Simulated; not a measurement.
Consider the following.

W:
```
W
1.0
    2.75237     0.00000     0.00000
   -1.37618     2.38362     0.00000
    0.00000     0.00000     4.88917
W
2
Direct
  0.33333   0.66667   0.75000
  0.66667   0.33333   0.25000
```

This is the PBEsol-relaxed structure.

Q: All from DFT-PBEsol with PAW potentials, unless another level is named. Estimate the highest zone-centre frequency.

A: 215 cm⁻¹.

Q: What about the bulk modulus (Birch–Murnaghan fit)?

A: 292 GPa.

Space group P6_3/mmc (hcp (Mg type)). The start of the workflow was typed in or built on a structure type; the Crystallography Open Database copy checked does not list it. It is not the phase usual at ambient conditions (space group No. 229). Symmetry was held in the PBEsol relaxation; of distortions, only those at the zone centre were tested. The run is not spin-polarised. As this level gives no gap, phonon frequencies hold no LO–TO term and depend on the k-mesh and smearing (Fermi–Dirac, 0.1 eV here). On the denser mesh and wider smearing of the elastic run this cell carries a stress of 0.3 GPa. Spin–orbit coupling is left out wherever it is not named.

Potentials: the earlier of the program's two PAW sets. The files were generated under PBE; for other functionals the program regenerates the frozen cores, and for LDA and PBEsol the local potential too.
